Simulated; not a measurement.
SiB2W2 in space group P-6m2 (No. 187; W on 2h, Si on 1a, B on 1b, B on 1f), r²SCAN (plane waves, PAW), all energies at zero smearing, with the estimated change up to a 700 eV cutoff added, with one set of potentials and settings (totals compare only within such a set). Cell of 5 atoms (2 W, 1 Si, 2 B): -21749.503 eV.

```json
[
 {"element": "W", "reference phase": "Im-3m, 1 atoms in the cell", "E (eV/atom)": "-10398.2538"},
 {"element": "Si", "reference phase": "Fd-3m, 2 atoms in the cell", "E (eV/atom)": "-639.0665"},
 {"element": "B", "reference phase": "R-3m, 12 atoms in the cell", "E (eV/atom)": "-156.5545"}
]
```

Formation energy per atom, worked out: (-21749.503 − 2×(-10398.2538) − 1×(-639.0665) − 2×(-156.5545))/5 = -0.164 eV/atom (-16 kJ per mol of atoms), at 0 K, without zero-point energy or fitted corrections.

The start of the workflow was typed in or built on a structure type; neither database checked (COD, Materials Project) lists it. Whether it is the stable phase at ambient conditions was not checked. Symmetry was held in the r²SCAN relaxation; its stability against distortions is not shown here. No spin polarisation was allowed. The references are the lowest solids computed at this level, not always the standard phases. Scalar-relativistic: spin–orbit coupling is off unless named, which matters more the heavier the elements.

Potentials: the earlier of the program's two PAW sets. The files were generated under PBE; for other functionals the program regenerates the frozen cores, and for LDA and PBEsol the local potential too.
